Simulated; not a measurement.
KNbO$_{3}$ (cubic perovskite)

```xyz
5
Lattice="3.9963 0.0000 0.0000 0.0000 3.9963 0.0000 0.0000 0.0000 3.9963" Properties=species:S:1:pos:R:3 pbc="T T T"
K      0.0000     0.0000     0.0000
Nb     1.9981     1.9981     1.9981
O      0.0000     1.9981     1.9981
O      1.9981     1.9981     0.0000
O      1.9981     0.0000     1.9981
```

Equation-of-state scan: isotropic scaling of the cell above, V₀ being its volume. Symmetry pins the atoms to their sites.

These are r2SCAN (plane waves to 500 eV, PAW, scalar-relativistic) values and carry that method's errors. k mesh 8×8×8 (Γ-centred), Fermi-Dirac smearing 0.05 eV. Stress and pressure are positive under compression. KNbO3 is run without spin polarisation. KNbO3 was relaxed with its symmetry unable to fall. The PAW data are the program's earlier set. This is a high-temperature form of KNbO3.

At one point of the scan the stress tensor (GPa) is:

```
   -5.4      0.0      0.0
    0.0     -5.4      0.0
    0.0      0.0     -5.4
```

Q: Which point is it?
A) V/V₀ = 1.010
B) V/V₀ = 1.050
C) V/V₀ = 1.020
D) V/V₀ = 1.030

A: D, V/V₀ = 1.030

(Under strain, the slope of the energy per volume gives the stress and its curvature an elastic modulus.)
